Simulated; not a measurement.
Input:

Ti₂N:
```yaml
crystal:
  lattice:
    - [4.95207, 0.00000, 0.00000]
    - [0.00000, 4.95207, 0.00000]
    - [0.00000, 0.00000, 3.03320]
  atoms:
    - { symbol: Ti, position: [0.79709, 0.20291, 0.50000] }
    - { symbol: Ti, position: [0.20291, 0.79709, 0.50000] }
    - { symbol: Ti, position: [0.29709, 0.29709, 0.00000] }
    - { symbol: Ti, position: [0.70291, 0.70291, 0.00000] }
    - { symbol: N, position: [0.50000, 0.50000, 0.50000] }
    - { symbol: N, position: [0.00000, 0.00000, 0.00000] }
```

This is the PBE-relaxed structure.

Problem. All from the unnamed program at the PBE level (PAW), unless another level is named. Estimate the electronic character.

Solution. metallic (no gap).

Problem. What about the density of states at the Fermi level?

Solution. 0.50 states/eV per atom (mean over ±0.08 eV).

Problem. Next, the formation energy from the elements (no fitted shifts)?

Solution. -1.31 eV/atom.

Space group P4_2/mnm (anti-rutile). The workflow started from a Materials Project entry (that database holds measured and hypothetical structures alike); the Crystallography Open Database files this formula in space group No. 136, but the cells were not matched. Whether it is the stable phase at ambient conditions was not checked. Symmetry was held in the PBE relaxation; its stability against distortions is not shown here. The run is not spin-polarised. The references are the lowest solids computed at this level, not always the standard phases (solids in place of the gases).

Potentials: the earlier of the program's two PAW sets.
